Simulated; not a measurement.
A starting guess for RuW:

```
CELL_PARAMETERS angstrom
      1.54141    -4.68696     0.00000
      1.54141     4.68696     0.00000
      0.00000     0.00000     3.86862
ATOMIC_POSITIONS crystal
  W  0.63900 0.36100 0.25000
  Ru 0.91800 0.08200 0.25000
  W  0.36100 0.63900 0.75000
  Ru 0.08200 0.91800 0.75000
```

Problem. What pressure and largest force component does plane-wave PAW PBEsol find here?

Solution. 36.6 GPa and 2.83 eV/Å.

Problem. Cell and atoms are relaxed under the start's symmetry. What changes?

Solution. The volume grows by 5.1 % and the energy changes by -434 meV/atom; space group Cmcm. Structure at the end of this first relaxation, on an 11×11×9 k-mesh:
```
CELL_PARAMETERS angstrom
      1.37551    -4.97946     0.00000
      1.37551     4.97946     0.00000
      0.00000     0.00000     4.28896
ATOMIC_POSITIONS crystal
  W  0.67154 0.32846 0.25000
  Ru 0.93162 0.06838 0.25000
  W  0.32846 0.67154 0.75000
  Ru 0.06838 0.93162 0.75000
```

The start of the workflow was typed in or built on a structure type; neither database checked (COD, Materials Project) lists it. Its standing as an ambient phase is unchecked. The PBEsol relaxation kept the symmetry of its start; whether a distortion lowers the energy is not shown. No spin polarisation was allowed. Its formation energy is positive at this level, so the cell may be metastable or incomplete. Scalar-relativistic: spin–orbit coupling is off unless named, which matters more the heavier the elements.

Potentials: the earlier of the program's two PAW sets. The files were generated under PBE; for other functionals the program regenerates the frozen cores, and for LDA and PBEsol the local potential too.
